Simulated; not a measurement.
The end point of a relaxation of Be. Space group P6₃/mmc (No. 194), hcp (Mg type). All values below come from r2SCAN (plane waves to 500 eV, PAW, scalar-relativistic).

```xyz
2
Lattice="2.2632 0.0000 0.0000 -1.1316 1.9600 0.0000 0.0000 0.0000 3.5632" Properties=species:S:1:pos:R:3 pbc="T T T"
Be     0.0000     1.3067     0.8908
Be     1.1316     0.6533     2.6724
```

```yaml
volume_per_atom: 7.90 Å³
band_gap: zero (metallic)
Density of states at the Fermi level: about 0.037 states/eV/atom (0.05 eV Fermi–Dirac broadening, 23×23×13 k-mesh)
shortest_distances: Be–Be 2.21 Å
k-mesh: 23×23×13
```

No spin polarisation in the result.

The run could not lose the symmetry of its start.

It was reached from a disturbed copy of a P6/mmm (No. 191) cell (AFLOW prototype A_hP1_191_a (A_f, as in Sn)), against which it lies -0.55 eV/atom.
